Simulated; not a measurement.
The relaxed structure here is a generated cell of HfSO: the first start was made by placing the elements on the sites of a structure type, and the end was not matched to a known phase here, so it may be hypothetical.

The end point of a relaxation of HfSO. The numbers are results of PBE (plane waves to 420 eV, PAW, scalar-relativistic), not measurements.

```cif
data_Hf2O2S2
_chemical_formula_sum 'Hf2 S2 O2'
_space_group_name_H-M_alt 'P 1'
_space_group_IT_number 1
_cell_length_a 3.98973
_cell_length_b 3.98973
_cell_length_c 5.90607
_cell_angle_alpha 90.000
_cell_angle_beta 90.000
_cell_angle_gamma 120.000
loop_
_space_group_symop_operation_xyz
  'x, y, z'
loop_
_atom_site_label
_atom_site_type_symbol
_atom_site_fract_x
_atom_site_fract_y
_atom_site_fract_z
_atom_site_occupancy
Hf1 Hf 0.00000 0.00000 0.00000 1
Hf2 Hf 0.00000 0.00000 0.50000 1
S1 S 0.33333 0.66667 0.25000 1
S2 S 0.66667 0.33333 0.75000 1
O1 O 0.33333 0.66667 0.75000 1
O2 O 0.66667 0.33333 0.25000 1
```

Q: Find the space group and the Wyckoff positions (tolerance 0.01 Å).

A: Space group P6₃/mmc (No. 194); a = 3.990 Å, b = 3.990 Å, c = 5.906 Å, α = 90.00°, β = 90.00°, γ = 120.00°

| atom | site | symmetry | x | y | z |
|---|---|---|---|---|---|
| Hf | 2a | -3m. | 0.0000 | 0.0000 | 0.0000 |
| S | 2c | -6m2 | 0.3333 | 0.6667 | 0.2500 |
| O | 2d | -6m2 | 0.6667 | 0.3333 | 0.2500 |

Q: Give the shortest distances between elements (the closest pairs, up to four, under 3.6 Å).

A: O–S 2.30 Å; Hf–S 2.74 Å; Hf–O 2.74 Å; Hf–Hf 2.95 Å.

```json
{
  "volume_per_atom": "13.57 Å³",
  "band_gap": "no gap (metallic)",
  "Density of states at the Fermi level": "about 0.35 states/eV/atom (0.05 eV Fermi–Dirac broadening, 13×13×8 k-mesh)"
}
```

No spin polarisation in the result. The d or f electrons are treated with no Hubbard U.

The run could not lose the symmetry of its start, so the end can be a saddle point.

All atoms sit on sites fixed by symmetry, so only the cell could relax.
